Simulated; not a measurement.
RaF₂ in the fluorite structure

Level of theory: DFT, PBEsol, scalar-relativistic, no spin polarisation; plane waves to 600 eV with PAW datasets, Γ-centred 8×8×8 mesh, 0.05 eV Gaussian smearing. The datasets are the program's generated set soft_2.

```xyz
3
Lattice="0.0000 3.1649 3.1649 3.1649 0.0000 3.1649 3.1649 3.1649 0.0000" Properties=species:S:1:pos:R:3 pbc="T T T"
Ra    0.0000    0.0000    0.0000
F     1.5824    1.5824    1.5824
F     4.7473    4.7473    4.7473
```

The start was a prototype's sites filled with these elements; the Crystallography Open Database holds the compound in this structure.

The cell has space group Fm-3m (read at 0.01 Å). In it the stress is 0.01, 0.01, 0.01, 0.00, 0.00, 0.00 GPa and the largest force component 0.000 eV/Å. Each change below starts from this cell, without further relaxation. Stress is in GPa, positive in compression, in the order xx, yy, zz, yz, xz, xy; energies are counted from the cell above.

Task: One atom was moved along a Cartesian axis, and these forces appeared. Which atom, and about how far?
| atom | Fx (eV/Å) | Fy | Fz |
| --- | --- | --- | --- |
| Ra1 | 0.084 | 0.000 | 0.000 |
| F2 | -0.133 | 0.000 | 0.000 |
| F3 | 0.049 | 0.000 | 0.000 |

Result: Atom 2 (F) is moved by 0.05 Å along x; the energy changes by 3.3 meV per cell.

Task: A single strain component, atoms carried along, gave the stress 0.05, 0.05, 0.05, 0.00, 0.66, 0.00. Which component, and about how large?

Result: An engineering strain of -2 % in xz; the energy changes by 2.6 meV per cell.

 Spin–orbit coupling, which matters for such heavy elements, is left out.

Cost: 3 timed runs behind this (PBEsol single point; inputs of 3 atoms) took 3.5 to 6.2 s of wall time each, on 4 threads (processor not recorded). The program was a development build.
